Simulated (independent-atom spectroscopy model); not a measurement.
X-ray reflectivity of CdTe / SrTiO₃

Model calculation of the specular X-ray reflectivity by Parratt recursion with Névot-Croce roughness and Henke factors; no beam divergence or background; θ is the grazing angle of incidence, not 2θ. Photon energy 10000 eV; layers from the top.

| layer | density (g/cm³) | thickness (nm) | roughness of its top (nm) |
| --- | --- | --- | --- |
| CdTe | 5.73 | 2.44 | 0.81 |
| SrTiO₃ | 5.12 | substrate | 0.77 |

(θ (°), log₁₀ R): (0.100, -0.02), (0.150, -0.04), (0.200, -0.06), (0.250, -0.21), (0.300, -1.14), (0.350, -1.60), (0.400, -1.94), (0.450, -2.22), (0.500, -2.47), (0.550, -2.70), (0.600, -2.90), (0.650, -3.10), (0.700, -3.29), (0.750, -3.47), (0.800, -3.65), (0.850, -3.82), (0.900, -4.00), (0.950, -4.17), (1.000, -4.35), (1.050, -4.53), (1.100, -4.71), (1.150, -4.90), (1.200, -5.09), (1.250, -5.28), (1.300, -5.47), (1.350, -5.67), (1.400, -5.87), (1.450, -6.07), (1.500, -6.27), (1.550, -6.48), (1.600, -6.69), (1.650, -6.89), (1.700, -7.10), (1.750, -7.30), (1.800, -7.51), (1.850, -7.71), (1.900, -7.92), (1.950, -8.12), (2.000, -8.33), (2.050, -8.53), (2.100, -8.75), (2.150, -8.96)

The reflectivity stays below one half from 0.3° on. Away from its ends the grid shows no minima deeper than 0.02 in log₁₀ R, and log₁₀ R is -9.0 at 2.15°.
